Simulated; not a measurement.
## LuIO with scf.algorithm changed

All numbers are calculated (PBE, no spin polarisation, no spin-orbit coupling; PAW set soft_2, 420 eV, k-mesh 4×4×2), not measured. These are the settings of the reference run.

Cell:

```
CELL_PARAMETERS angstrom
3.88050 -3.88050 0.00000
3.88050 3.88050 0.00000
0.00000 0.00000 10.23840
ATOMIC_POSITIONS crystal
Lu 0.25000 0.25000 0.10452
Lu 0.75000 0.75000 0.10452
Lu 0.75000 0.25000 0.89548
Lu 0.25000 0.75000 0.89548
O 0.50000 0.50000 0.00000
O 0.00000 0.00000 0.00000
O 0.00000 0.50000 0.00000
O 0.50000 0.00000 0.00000
I 0.75000 0.75000 0.70807
I 0.25000 0.25000 0.70807
I 0.75000 0.25000 0.29193
I 0.25000 0.75000 0.29193
```

The reference run of this cell is solved again as a single point with these keys changed:

| key | reference run | changed run |
| --- | --- | --- |
| scf.algorithm | not typed | direct_min |

How does the changed run end?



| quantity | reference run | changed run |
| --- | --- | --- |
| energy, changed less reference (meV an atom) | 0 | 0.0 |
| pressure (GPa) | 0.0 | 0.0 |
| largest force (eV/Å) | 0.00 | 0.00 |
| gap on the mesh (eV) | 3.30 | 3.30 |

It took 7 iterations.

Caveats: a single point, atoms not relaxed again; semilocal functionals make gaps too small and can close them.

Of two timed runs behind this (inputs of 12 atoms), the shorter needed 4.1 s of wall time and the longer 24 s, on 8 threads of Arm Neoverse V1. Among them: PBE single point, 4.1 s. Launch command: `dft run input.yaml --threads 8 --pin off --max-ram 14336MiB --backend cpu --events-out ev --progress --plain --runs-dir out`. The hosts were shared, and the program was a development build.
